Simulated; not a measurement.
TeW (P6_3/m) was relaxed and computed twice (plane waves, PAW), once with PBE+D3(BJ) and once with r²SCAN+D4.

|  | run 1 | run 2 |
|---|---|---|
| cell | a = b = 8.903 Å, c = 4.518 Å, α = β = 90.00°, γ = 120.00° | a = b = 9.1825 Å, c = 4.5248 Å, α = β = 90.00°, γ = 120.00° |
| ΔH_f (eV/atom) | 0.05 | -0.04 |
| B₀ by P(V) fit (GPa) | 33.3 | 21.4 |

**Question.** Which run used which functional?

**Answer.** Run 1 is PBE+D3(BJ), run 2 is r²SCAN+D4.

Typed or built starts, not in the databases checked: TeW, P6_3/m (W on 6h, Te on 6h). All cells were relaxed under the symmetry of their starts (and spin orders); stability against distortions was not tested throughout. Rows with no word on spin ran without spin polarisation. Scalar-relativistic: spin–orbit coupling is off unless named, which matters more the heavier the elements.

Potentials: the earlier of the program's two PAW sets.

The program is a plane-wave DFT code.

Formation energies count from the lowest solids of the elements computed at the same level, not from gases.
